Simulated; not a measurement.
**CsCl-type RaAg**

The computed numbers are results of LDA, scalar-relativistic (no spin polarisation) in a plane-wave PAW code at 600 eV, 8×8×8 k-mesh, Gaussian smearing of 0.05 eV. The datasets are the program's generated set soft_2.

```
Ra Ag
1.0
     4.05273    0.00000    0.00000
     0.00000    4.05273    0.00000
     0.00000    0.00000    4.05273
Ra Ag
1 1
Cartesian
  0.0000 0.0000 0.0000
  2.0264 2.0264 2.0264
```

The start was a prototype's sites filled with these elements, not a measured cell.

The cell is relaxed to zero pressure at this level.

The cell has space group Pm-3m (read at 0.01 Å). In it the stress is -0.02, -0.02, -0.02, 0.00, 0.00, 0.00 GPa and the largest force component 0.000 eV/Å. Each change below starts from this cell, without further relaxation. Stress is in GPa, positive in compression, in the order xx, yy, zz, yz, xz, xy; energies are counted from the cell above and are free energies with the smearing's entropy, which match forces and stress in a metal.

One atom was moved along a Cartesian axis, and these forces appeared. Which atom, and about how far?
```
atom  Fx (eV/Å)      Fy     Fz
 Ra1      0.000   0.133  0.000
 Ag2      0.000  -0.133  0.000
```

Atom 2 (Ag) is moved by 0.08 Å along y; the energy changes by 5.3 meV per cell. Moving the other atom the opposite way is the same thing.

A single strain component, atoms carried along, gave the stress 0.17, 0.17, 0.47, 0.00, 0.00, 0.00. Which component, and about how large?

An engineering strain of -1 % in zz; the energy changes by 1.0 meV per cell.

 Spin–orbit coupling, which matters for such heavy elements, is left out.

Timing: 3 timed runs behind this (LDA single point; inputs of 2 atoms) took 2.9 to 4.7 s of wall time each, on 4 threads (processor not recorded). The program was a development build.
